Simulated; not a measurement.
V2O5 in space group P2_1/m (No. 11; Pearson symbol mP14) at seven volumes, r²SCAN+D4 (plane waves, PAW), shape and atoms relaxed at each. One row is withheld.

```json
[
 {"V (Å³/atom)": "10.275", "P (GPa)": "?", "gap on the k-mesh (eV)": "?"},
 {"V (Å³/atom)": "10.613", "P (GPa)": "3.35", "gap on the k-mesh (eV)": "1.81"},
 {"V (Å³/atom)": "10.952", "P (GPa)": "1.37", "gap on the k-mesh (eV)": "1.82"},
 {"V (Å³/atom)": "11.291", "P (GPa)": "0.00", "gap on the k-mesh (eV)": "1.83"},
 {"V (Å³/atom)": "11.629", "P (GPa)": "-0.90", "gap on the k-mesh (eV)": "1.84"},
 {"V (Å³/atom)": "11.968", "P (GPa)": "-1.36", "gap on the k-mesh (eV)": "1.86"},
 {"V (Å³/atom)": "12.307", "P (GPa)": "-1.53", "gap on the k-mesh (eV)": "1.87"}
]
```

### Question
Fit the shown pressures and predict the withheld one.

### Answer
P = (3/2)B₀(x^(7/2) − x^(5/2))[1 + (3/4)(B′ − 4)(x − 1)] with x = (V₀/V)^(2/3). Least squares on the six rows gives V₀ = 11.287 Å³/atom, B₀ = 36.6 GPa, B′ = 14.05. At V = 10.275, x = 1.0646 and P = 6.17 GPa. The run itself gave 5.96 GPa.

### Question
Do the same for the gap.

### Answer
A parabola in y = ln(V/V₀) gives E_g = 1.83 + (0.4)y + (1)y² eV; at y = -0.0939 that is 1.80 eV. The run gave 1.79 eV.

The first step of the workflow began from a Materials Project structure, measured or hypothetical; the Crystallography Open Database copy checked does not list it. COD files the formula under space group No. 31, 59, so this cell is another polymorph or a model. Its standing as an ambient phase is unchecked. Symmetry was held in the r²SCAN+D4 relaxation; whether a distortion lowers the energy is not shown. No spin polarisation was allowed. No Hubbard U is applied.

Potentials: the later of the program's two PAW sets.
